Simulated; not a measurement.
A plane-wave DFT run (scalar-relativistic PAW potentials unless the input names others): input and command.

```yaml
crystal:
  lattice:
    - [3.1459951917, 0.0, -3.1459951917]
    - [-3.1459951917, -3.1459951917, 0.0]
    - [-3.1459951917, 3.1459951917, -3.1459951917]
  atoms:
    - { symbol: W, position: [0.3333333333, 0.6666666667, 0.6666666667] }
    - { symbol: Mo, position: [0.6666666667, 0.3333333333, 0.8333333333] }
    - { symbol: W, position: [0.3333333333, 0.6666666667, 0.1666666667] }
    - { symbol: W, position: [0.6666666667, 0.3333333333, 0.3333333333] }
    - { symbol: Mo, position: [0.0, 0.0, 0.5] }
    - { symbol: W, position: [0.0, 0.0, 0.0] }
basis:
  ecutwfc: 420
  ecutrho_ratio: 12
kpoints:
  mp_grid: { grid: [12, 12, 8] }
hamiltonian:
  xc: pbesol
scf:
  occupations: { method: gaussian, width: 0.1 }
  lower_state_search: "off"
output:
  forces: true
  eigenvalues: true
  stress: true
relax:
  adjacent_minimum: "off"
  f_tol: 0.005
  max_steps: 60
  cell: { stress_tol: 0.15 }
  max_displacement: 0.5
```

```bash
dft run input.yaml --threads 1 --pin off --max-ram 2560MiB --backend cpu --events-out ev --progress --plain --runs-dir out
```

Abridged log:
```
Basis set: ecut = 420 eV, 1837 PW (Γ), exchange–correlation on 108×108×128 points (8 copies of the dense FFT grid, shifted against one another)
Bands: 51, of which v1, the nominal top of the filled ones, is band 42 counted from 1 (41 counted from 0)
Symmetry: 12 space group operations
k-points: 131 of 1152
SCF iter   1: F=—  HF=-50821.251626 eV  |F-HF|=—  |Δ(HF+E_count)|=         —  Δρ=4.13e-3  dr2=2.60e-2  ethr=1.77e-3  ⟨swp⟩=4.4  Hψ=24449  notcnv=0
SCF iter   2: F=—  HF=-50821.249002 eV  |F-HF|=—  |Δ(HF+E_count)|=   2.62e-3  Δρ=2.12e-3  dr2=6.35e-3  ethr=3.10e-5  ⟨swp⟩=1.1  Hψ=7746  notcnv=0
SCF iter   3: F=—  HF=-50821.248386 eV  |F-HF|=—  |Δ(HF+E_count)|=   6.16e-4  Δρ=2.56e-4  dr2=6.80e-5  ethr=7.55e-6  ⟨swp⟩=2.0  Hψ=8418  notcnv=0
SCF iter   4: F=—  HF=-50821.248377 eV  |F-HF|=—  |Δ(HF+E_count)|=   9.70e-6  Δρ=3.82e-5  dr2=1.82e-6  ethr=8.10e-8  ⟨swp⟩=2.0  Hψ=8711  notcnv=0
SCF iter   5: F=—  HF=-50821.248376 eV  |F-HF|=—  |Δ(HF+E_count)|=   3.96e-7  Δρ=7.56e-6  dr2=1.01e-7  ethr=2.17e-9  ⟨swp⟩=2.0  Hψ=8718  notcnv=0
SCF iter   6: F=-50821.248376 eV  HF=-50821.248376 eV  |F-HF|=1.93e-9  |Δ(HF+E_count)|=   2.18e-8  Δρ=1.72e-6  dr2=3.20e-9  ethr=1.19e-10  ⟨swp⟩=8.4  Hψ=23958  notcnv=0
SCF 1 converged in 6 iterations: F = -50821.248376 eV  dr2 = 3.20e-9
relax step   1: F+E_penalty+E_count = -50821.24837609 eV  Δ(F+E_penalty+E_count) = +0.000e0 eV  max|allowed force component| = 4.324e-2 eV/Å  Δτ_max = 0.0000 Å  P = -0.137 GPa  Ω = 93.410 Å³  (6 SCF iters, dr2 threshold 1.00e-7 eV, accepted)
Crystal: 6 atoms, lattice volume = 93.254 Å³
Initial density: handed on by an earlier stage of this run
Initial wavefunctions: those handed on with the density
SCF iter   1: F=—  HF=-50821.246814 eV  |F-HF|=—  |Δ(HF+E_count)|=         —  Δρ=1.44e-3  dr2=1.41e-3  ethr=1.58e-6  ⟨swp⟩=2.2  Hψ=25768  notcnv=0
SCF iter   2: F=—  HF=-50821.246610 eV  |F-HF|=—  |Δ(HF+E_count)|=   2.04e-4  Δρ=8.48e-4  dr2=5.26e-4  ethr=1.58e-6  ⟨swp⟩=1.0  Hψ=6681  notcnv=0
   ...
SCF iter   5: F=—  HF=-50821.248702 eV  |F-HF|=—  |Δ(HF+E_count)|=   1.32e-8  Δρ=1.85e-6  dr2=5.54e-9  ethr=1.13e-10  ⟨swp⟩=2.0  Hψ=9004  notcnv=0
SCF iter   6: F=-50821.248702 eV  HF=-50821.248702 eV  |F-HF|=9.46e-11  |Δ(HF+E_count)|=   1.05e-9  Δρ=4.22e-7  dr2=1.87e-10  ethr=1.00e-12  ⟨swp⟩=5.5  Hψ=24886  notcnv=0
SCF 3 converged in 6 iterations: F = -50821.248702 eV  dr2 = 1.87e-10
relax step   3: F+E_penalty+E_count = -50821.24870212 eV  Δ(F+E_penalty+E_count) = -3.260e-4 eV  max|allowed force component| = 3.415e-3 eV/Å  Δτ_max = 0.0038 Å  P = +0.005 GPa  Ω = 93.365 Å³  energy of the carried Pulay correction = +1.450e-5 eV  (6 SCF iters, accepted)
Initial wavefunctions: pseudopotential atomic-orbital guess (no wavefunctions were taken with the density)
SCF iter   1: F=—  HF=-50821.248689 eV  |F-HF|=—  |Δ(HF+E_count)|=         —  Δρ=1.07e-6  dr2=3.11e-10  ethr=2.74e-9  ⟨swp⟩=4.3  Hψ=46618  notcnv=0
SCF iter   2: F=-50821.248689 eV  HF=-50821.248689 eV  |F-HF|=3.64e-11  |Δ(HF+E_count)|=   2.74e-7  Δρ=5.88e-7  dr2=1.21e-10  ethr=1.00e-12  ⟨swp⟩=2.9  Hψ=13609  notcnv=0
SCF iter   3: F=-50821.248689 eV  HF=-50821.248689 eV  |F-HF|=1.46e-11  |Δ(HF+E_count)|=  7.28e-12  Δρ=7.56e-8  dr2=8.32e-12  ethr=1.00e-12  ⟨swp⟩=1.0  Hψ=6681  notcnv=0
SCF iter   4: F=-50821.248689 eV  HF=-50821.248689 eV  |F-HF|=7.28e-12  |Δ(HF+E_count)|=  7.28e-12  Δρ=4.11e-8  dr2=1.95e-12  ethr=1.00e-12  ⟨swp⟩=1.0  Hψ=6681  notcnv=0
SCF iter   5: F=-50821.248689 eV  HF=-50821.248689 eV  |F-HF|=2.18e-11  |Δ(HF+E_count)|=    0.00e0  Δρ=5.36e-9  dr2=2.30e-14  ethr=1.00e-12  ⟨swp⟩=1.0  Hψ=6681  notcnv=0
SCF iter   6: F=-50821.248689 eV  HF=-50821.248689 eV  |F-HF|=7.28e-12  |Δ(HF+E_count)|=  7.28e-12  Δρ=1.14e-9  dr2=1.58e-15  ethr=1.00e-12  ⟨swp⟩=1.0  Hψ=13926  notcnv=0
SCF 4 converged in 6 iterations: F = -50821.248689 eV  dr2 = 1.58e-15
SCF converged after 6 iterations
Free energy (F): -50821.248689 eV
Harris-Foulkes:  -50821.248689 eV  (|F-HF|=7.28e-12)
Internal energy: -50821.234469 eV  (E = F + TS)
E sigma→0 (E₀):  -50821.241579 eV
Entropy (-TS):   -0.014221 eV (-2.370 meV/atom)
Fermi energy:    22.328997 eV
--- Forces (eV/Å), atoms counted from 1 ---
  atom   1  W      0.00000000     0.00000000     0.00000000
  atom   2  Mo     0.00342007    -0.00342007     0.00342007
  atom   3  W      0.00000000     0.00000000     0.00000000
  atom   4  W     -0.00189389     0.00189389    -0.00189389
  atom   5  Mo    -0.00342007     0.00342007    -0.00342007
  atom   6  W      0.00189389    -0.00189389     0.00189389
--- Stress (GPa, compression-positive) ---
        0.004665       0.003711      -0.003711
        0.003711       0.004665       0.003711
       -0.003711       0.003711       0.004665
  P = ⅓ Tr σ = 0.0047 GPa (0.047 kbar)
--- Relaxed structure (3 steps of the walk, 2 accepted, 1 SCFs on fresh bases) ---
  F+E_penalty+E_count = -50821.24868908 eV   max|allowed force component| = 3.420e-3 eV/Å   (the final SCF, on the basis selected at the relaxed cell)
  cell:  # Å, volume = 93.3650 Å³
    - [3.14563515, 0.0, -3.14563515]
    - [-3.14563515, -3.14563515, 0.0]
    - [-3.14518585, 3.14518585, -3.14518585]
  atoms:
    - { symbol: W, position: [0.33333333, 0.66666666, 0.66666666] }
    - { symbol: Mo, position: [0.66666666, 0.33333333, 0.83350334] }
    - { symbol: W, position: [0.33333333, 0.66666666, 0.16666666] }
    - { symbol: W, position: [0.66666666, 0.33333333, 0.33402190] }
    - { symbol: Mo, position: [0.0, 0.0, 0.49982999] }
    - { symbol: W, position: [0.0, 0.0, -0.00068856] }
```

Apart from outputs and empty bands, the input differs from a reference run on usual settings in basis.ecutrho_ratio: not typed → 12; relax.f_tol: 0.015 → 0.005; relax.max_displacement: not typed → 0.5; scf.lower_state_search: not typed → "off". The reference, at the same start, ended its own course with a relaxed volume of 15.56 Å³/atom, pressure 0.00 GPa, largest force 0.006 eV/Å, no gap on the mesh. This run converged in 24 SCF iterations over all its steps (reference: 24) with an energy at zero smearing within 0.01 meV/atom of the reference's, a relaxed volume of 15.56 Å³/atom, pressure 0.00 GPa, largest force 0.006 eV/Å, no gap on the mesh.

Time: 64 s on 1 thread of Intel(R) Xeon(R) 6975P-C (Granite Rapids), with other jobs on the host, peak memory 0.89 GiB.